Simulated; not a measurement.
# Relaxing a structure of Cr

The start is a generated cell, Cr built in the AFLOW prototype A_tI8_139_h (as in C). Cell shape, volume and atoms are optimised at zero target pressure with PBE (plane waves to 420 eV, PAW, scalar-relativistic). The first steps use a coarse 12×12×12 k-mesh.

The start:
```yaml
crystal:
  lattice:
    - [-2.75034, 2.75034, 1.57898]
    - [2.75034, -2.75034, 1.57898]
    - [2.75034, 2.75034, -1.57898]
  atoms:
    - { symbol: Cr, position: [0.17916, 0.17916, 0.35832] }
    - { symbol: Cr, position: [0.82084, 0.17916, 0.00000] }
    - { symbol: Cr, position: [0.17916, 0.82084, 0.00000] }
    - { symbol: Cr, position: [0.82084, 0.82084, 0.64168] }
```
Spin-polarised start, with parallel moments on Cr.

```yaml
outcome: The space group goes from I4/mmm (No. 139) to Pm-3m (No. 221); the end is simple cubic type, with 1 atom in the primitive cell
energy_released: about 2.2 eV/atom
Shortest distances (start → end): "The closest pairs of elements (up to four, under 3.6 Å), start → end: Cr–Cr 1.93 → 2.34 Å"
band_gap_at_the_end: no gap (metallic)
optimiser_moves: 20
```

The end point of the relaxation:

Space group Pm-3m (No. 221); a = b = c = 2.3404 Å, α = β = γ = 90.00°

```csv
atom,site,symmetry,x,y,z
Cr,1a,m-3m,0.0000,0.0000,0.0000
```

Final values are on a 20×20×20 k-mesh of the relaxed cell. The start holds a very short contact (Cr–Cr 1.93 Å). No spin polarisation in the result: the starting moments vanished. A magnetic state may lie lower.

The run could not lose the symmetry of its start: the end is stationary, and may be a saddle point rather than a minimum.

The relaxed structure here is a generated cell of Cr: the first start was made by placing the elements on the sites of a structure type, and the end was not matched to a known phase here, so it may be hypothetical. Known forms of Cr include space group No. 229.
